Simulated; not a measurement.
Input:

Ta2O5:
```xyz
7
Lattice="3.8102 0.0000 0.0000 0.0000 3.8371 0.0000 -1.8991 0.0000 6.4598" Properties=species:S:1:pos:R:3 pbc="T T T"
Ta     0.9580     0.0000     5.1187
Ta     0.9531     0.0000     1.3411
O      0.9606     1.9185     5.1719
O      0.9506     1.9185     1.2879
O     -0.9463     0.0000     5.6246
O      2.8575     0.0000     0.8351
O      0.9556     0.0000     3.2299
```

This is the LDA-relaxed structure. Tensor components refer to the Cartesian frame of this cell.

Task: All from plane-wave PAW LDA, unless another level is named. Give the static dielectric constant ε0 (ions relaxed, cell fixed).

Result: 203 (xx), 191 (yy), 32.1 (zz).

Task: What about the Born charges (a third of the trace)?

Result: Ta +7.98, O -3.47 to -2.89 e.

Task: Give the electronic dielectric constant ε∞ (DFPT).

Result: 4.74 (xx), 6.75 (yy), 4.77 (zz).

Space group P2/m, very nearly Cmmm. The first step of the workflow began from a Materials Project structure, measured or hypothetical; the Crystallography Open Database copy checked does not list it. COD files the formula under space group No. 49, so this cell is another polymorph or a model. Its standing as an ambient phase is unchecked. The cell was relaxed with LDA under the symmetry of its start; of distortions, only those at the zone centre were tested. No spin polarisation was allowed. Spin–orbit coupling is left out wherever it is not named.

Potentials: the later of the program's two PAW sets.
